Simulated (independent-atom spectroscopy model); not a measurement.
## X-ray reflectivity of CdTe / MgO

Model calculation of the specular X-ray reflectivity by Parratt recursion with Névot-Croce roughness and Henke factors; no beam divergence or background; θ is the grazing angle of incidence, not 2θ. Photon energy 10000 eV; layers from the top.

```
layer  density (g/cm³)  thickness (nm)  roughness of its top (nm)
 CdTe             5.12            3.22                       0.48
  MgO             3.58       substrate                       0.54
```

```csv
θ (°),log₁₀ R
0.1,-0.03
0.15,-0.04
0.2,-0.07
0.25,-0.89
0.3,-1.37
0.35,-1.69
0.4,-1.93
0.45,-2.14
0.5,-2.33
0.55,-2.50
0.6,-2.67
0.65,-2.84
0.7,-3.00
0.75,-3.17
0.8,-3.33
0.85,-3.50
0.9,-3.67
0.95,-3.84
1,-4.00
1.05,-4.16
1.1,-4.31
1.15,-4.44
1.2,-4.56
1.25,-4.66
1.3,-4.74
1.35,-4.81
1.4,-4.88
1.45,-4.95
1.5,-5.02
1.55,-5.10
1.6,-5.18
1.65,-5.27
1.7,-5.37
1.75,-5.47
1.8,-5.59
1.85,-5.71
1.9,-5.83
1.95,-5.96
2,-6.10
2.05,-6.24
2.1,-6.37
2.15,-6.51
2.2,-6.63
2.25,-6.75
2.3,-6.86
2.35,-6.96
2.4,-7.05
2.45,-7.14
2.5,-7.23
2.55,-7.32
2.6,-7.41
2.65,-7.50
2.7,-7.61
2.75,-7.71
2.8,-7.83
2.85,-7.95
2.9,-8.08
2.95,-8.21
3,-8.34
3.05,-8.48
```

The reflectivity stays below one half from 0.25° on. Away from its ends the grid shows no minima deeper than 0.02 in log₁₀ R, and log₁₀ R is -8.5 at 3.05°.
